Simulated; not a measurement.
Convex hull of Al–Si

Theory: DFT PBE, scalar-relativistic, plane waves, PAW. All cells share a 420 eV cutoff and Γ-centred k meshes spaced at most about 0.3 Å⁻¹ (about 0.25 or finer for metals, 2π included). No spin polarisation.

Formation energies are uncorrected and refer to the elements' standard structures at the same level.

Temperature and zero-point effects are left out.

Database cells and invented structures were relaxed alike (other known phases may be missing); the table has the lowest at each composition. The lowest database cell of Si (-0.001) lies slightly below the reference, and the hull starts from that value.

| phase | lowest structure | reached from | V (Å³/atom) | ΔE_f (eV/atom) | above hull (eV/atom) | gap on mesh (eV) |
| --- | --- | --- | --- | --- | --- | --- |
| Al7Si | Fm-3m (No. 225) | ordered superstructure of fcc | 16.2 | 0.056 | 0.056 | 0.00 |
| Al4Si | Im-3m (No. 229) | random cell | 19.9 | 0.352 | 0.352 | 0.00 |
| Al2Si | P-1 (No. 2) | 4-, 5-connected net, elements by coordination | 16.9 | 0.141 | 0.141 | 0.00 |
| Al3Si2 | P-3m1 (No. 164) | A-type sesquioxide type (P-3m1) | 17.9 | 0.114 | 0.115 | 0.00 |
| Al4Si3 | P6/mmm (No. 191) | Hf4Al3 type (P6/mmm) | 15.9 | 0.253 | 0.253 | 0.00 |
| AlSi | Cmmm (No. 65) | a relaxed cell, shaken at random and relaxed again | 15.4 | 0.209 | 0.210 | 0.00 |
| Al2Si3 | P-3m1 (No. 164) | Ga3Ni2 type (P-3m1) | 17.8 | 0.212 | 0.212 | 0.00 |
| AlSi2 | P-4m2 (No. 115) | a relaxed cell, shaken at random and relaxed again | 17.2 | 0.249 | 0.250 | 0.00 |
| AlSi3 | C2/m (No. 12) | a relaxed cell, shaken at random and relaxed again | 16.2 | 0.244 | 0.245 | 0.00 |
| AlSi5 | Pmma (No. 51) | a relaxed cell, shaken at random and relaxed again | 15.9 | 0.276 | 0.276 | 0.00 |

No compound lies below the elements; the nearest is Al7Si at 0.056 eV/atom.

Al7Si in this cell would release 56 meV/atom by parting into 87.5 % Al + 12.5 % Si (shares of atoms). Al3Si2 in this cell would release 115 meV/atom by parting into 60.0 % Al + 40.0 % Si (shares of atoms). Al2Si in this cell would release 141 meV/atom by parting into 66.7 % Al + 33.3 % Si (shares of atoms). Some structure types and database cells were kept out of the candidates from the start, so a known form may be missing.
